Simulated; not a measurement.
## TePt3 and its competing phases

Level of theory: DFT PBE, scalar-relativistic, plane waves, PAW. Settings: cutoff 420 eV, Γ-centred meshes spaced at most about 0.3 Å⁻¹, and about 0.25 Å⁻¹ or finer for metals (2π included), Gaussian smearing. No spin polarisation.

Energies over the elements count from the elements' standard structures at the same level, with no fitted energy shifts.

Temperature and zero-point effects are left out. Weakly bound directions are ill-defined at this level, which has no dispersion term (TePt R-3m). Spin–orbit coupling, which can matter for Pt and Te, is left out. The reference form of Te is held partly by dispersion forces, which this level lacks.

The competitors are the elements and 4 reference phases of this chemical system (from databases or known types: Te2Pt, Te3Pt2, Te4Pt3, TePt), relaxed at the same level; other known phases may be missing.

The candidate was reached from: Ag3Hg type (Pm-3m).

Space group Pm-3m (No. 221). a = 4.129 Å, b = 4.129 Å, c = 4.129 Å, α = 90.00°, β = 90.00°, γ = 90.00°
```
atom  site  symmetry       x       y       z
  Te    1a      m-3m  0.0000  0.0000  0.0000
  Pt    3c    4/mm.m  0.0000  0.5000  0.5000
```

Task: Into what would it decompose?

Result: Its formation energy is 0.175 eV/atom. The lowest competing mixture at this composition is this:

```json
{"phase": "Pt", "space group": "-", "source": "element", "share of atoms": "0.5000", "ΔE_f (eV/atom)": "0.000"}
{"phase": "TePt", "space group": "R-3m (No. 166)", "source": "Materials Project", "share of atoms": "0.5000", "ΔE_f (eV/atom)": "-0.334"}
```

The mixture lies at -0.167 eV/atom, and the candidate lies 0.34 eV/atom above it. The candidate matches no cell in the subsets of the Crystallography Open Database and the Materials Project at hand. A phase this far over the hull is unlikely to be made. It has the Cu3Au (L1_2) type.
